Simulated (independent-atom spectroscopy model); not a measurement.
## NaYbS₂: photoelectron survey

Material: NaYbS₂, density 4.895 g/cm³ (from a cell in the Crystallography Open Database). Simulated survey. Each area is atoms × Dirac-Hartree-Slater cross section × dipole angular factor (unpolarised light) × TPP-2M mean free path, with flat transmission and tabulated elemental binding energies, so there are no chemical shifts. The TPP-2M gap parameter is set to 0, which shortens the paths if the solid is an insulator. Listed are full shells bound by more than 14 eV, with kinetic energy above 150 eV and area above 1 % of the strongest (a doublet is listed only if both partners pass the cuts on binding and kinetic energy, and then whole if its stronger partner passes 1 %); Auger lines and the 2s levels of N, O and F are left out, and shallow levels are bands in real solids.

Conditions: photon energy 1486.7 eV, 90° between source and analyser.

Peaks as binding energy (eV) (assignment, relative intensity): 24.1 (Yb 5p3/2, 8.5), 30.3 (Yb 5p1/2, 4.1), 30.5 (Na 2p, 2.3), 52.0 (Yb 5s, 4.6), 63.5 (Na 2s, 6.3), 162.5 (S 2p3/2, 26.7), 163.6 (S 2p1/2, 13.6), 182.4 (Yb 4d5/2, 100.0), 191.2 (Yb 4d3/2, 68.7), 230.9 (S 2s, 39.2), 339.7 (Yb 4p3/2, 54.9), 388.7 (Yb 4p1/2, 23.0), 480.5 (Yb 4s, 19.6), 1070.8 (Na 1s, 52.4).

Q: How do the shares of the listed intensity compare with the atomic fractions?

A: Yb: 66.8 % of the intensity, 25.0 % of the atoms; S: 18.8 % of the intensity, 50.0 % of the atoms; Na: 14.4 % of the intensity, 25.0 % of the atoms. Subshell cross sections and mean free paths differ from peak to peak.
